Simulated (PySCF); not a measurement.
A molecule has these computed properties:

orbital gap (PBE0/def2-TZVP, PySCF; gas phase, geometry B3LYP-D3(BJ)/def2-SVP): 4.14 eV
mean static polarisability (PBE0/def2-TZVP, PySCF; gas phase, geometry B3LYP-D3(BJ)/def2-SVP): 158 bohr³
highest occupied level (PBE/def2-TZVP, PySCF; gas phase, geometry B3LYP-D3(BJ)/def2-SVP): -6.89 eV
dipole moment (PBE0/def2-TZVP, PySCF; gas phase, geometry B3LYP-D3(BJ)/def2-SVP): 1.22 D
mean static polarisability (PBE/def2-TZVP, PySCF; gas phase, geometry B3LYP-D3(BJ)/def2-SVP): 163 bohr³
dipole moment (PBE/def2-TZVP, PySCF; gas phase, geometry B3LYP-D3(BJ)/def2-SVP): 1.17 D
orbital gap (PBE/def2-TZVP, PySCF; gas phase, geometry B3LYP-D3(BJ)/def2-SVP): 2.32 eV
highest occupied level (PBE0/def2-TZVP, PySCF; gas phase, geometry B3LYP-D3(BJ)/def2-SVP): -8.05 eV

### Question
Identify it.
A. CH3GaI2 (SMILES [CH3][Ga]([I])[I])
B. C5H7Cl (SMILES CC(C)=C=CCl)
C. ClI3Sn (SMILES [Cl][Sn]([I])([I])[I])
D. C3H6Cl (SMILES C[C](C)Cl, multiplicity 2)

### Answer
C, ClI3Sn (SMILES [Cl][Sn]([I])([I])[I]). The others differ: CH3GaI2 (SMILES [CH3][Ga]([I])[I]) has dipole moment 2.05 D (PBE/def2-TZVP, PySCF; gas phase, geometry PBE0-D3(BJ)/def2-SVP) and orbital gap 4.05 eV (PBE/def2-TZVP, PySCF; gas phase, geometry PBE0-D3(BJ)/def2-SVP); C5H7Cl (SMILES CC(C)=C=CCl) has dipole moment 2.49 D (PBE/def2-TZVP, PySCF; gas phase, geometry r2SCAN-D4/def2-SVP) and dipole moment 2.57 D (PBE0/def2-TZVP, PySCF; gas phase, geometry r2SCAN-D4/def2-SVP); C3H6Cl (SMILES C[C](C)Cl, multiplicity 2) has mean static polarisability 51.8 bohr³ (PBE/def2-TZVP, PySCF; gas phase, geometry PBE0-D3(BJ)/def2-SVP) and dipole moment 1.59 D (PBE/def2-TZVP, PySCF; gas phase, geometry PBE0-D3(BJ)/def2-SVP).
